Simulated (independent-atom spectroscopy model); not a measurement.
X-ray reflectivity of ZnO / HfN / B₄C / BN / SiC

Simulated: specular X-ray reflectivity by Parratt recursion with Névot-Croce roughness and Henke factors; no beam divergence or background; θ is the grazing angle of incidence, not 2θ. Photon energy 17479.3 eV; layers from the top.

| layer | density (g/cm³) | thickness (nm) | roughness of its top (nm) |
| --- | --- | --- | --- |
| ZnO | 4.85 | 1.9 | 0.48 |
| HfN | 13.45 | 9.74 | 0.63 |
| B₄C | 2.35 | 25.6 | 0.23 |
| BN | 1.8 | 8.86 | 0.15 |
| SiC | 3.21 | substrate | 0.87 |

```
θ (°)  log₁₀ R
 0.06    -0.02
 0.07    -0.02
 0.08    -0.02
 0.09    -0.03
  0.1    -0.03
 0.11    -0.04
 0.12    -0.04
 0.13    -0.05
 0.14    -0.05
 0.15    -0.07
 0.16    -0.08
 0.17    -0.09
 0.18    -0.11
 0.19    -0.13
  0.2    -0.17
 0.21    -0.22
 0.22    -0.28
 0.23    -0.37
 0.24    -0.50
 0.25    -0.70
 0.26    -0.93
 0.27    -1.25
 0.28    -1.81
 0.29    -2.94
  0.3    -2.59
 0.31    -2.22
 0.32    -1.94
 0.33    -1.70
 0.34    -1.60
 0.35    -1.64
 0.36    -1.75
 0.37    -1.84
 0.38    -1.88
 0.39    -1.96
  0.4    -2.13
 0.41    -2.41
 0.42    -2.72
 0.43    -2.96
 0.44    -3.11
 0.45    -3.13
 0.46    -3.06
 0.47    -3.00
 0.48    -2.93
 0.49    -2.84
  0.5    -2.78
 0.51    -2.77
 0.52    -2.83
 0.53    -2.92
 0.54    -2.96
 0.55    -2.94
 0.56    -2.93
 0.57    -2.96
 0.58    -3.05
 0.59    -3.16
  0.6    -3.21
 0.61    -3.19
 0.62    -3.16
 0.63    -3.18
 0.64    -3.26
 0.65    -3.37
```

The reflectivity stays below one half from 0.23° on. Away from its ends the grid shows 4 minima deeper than 0.02 in log₁₀ R, and log₁₀ R is -3.4 at 0.65°.
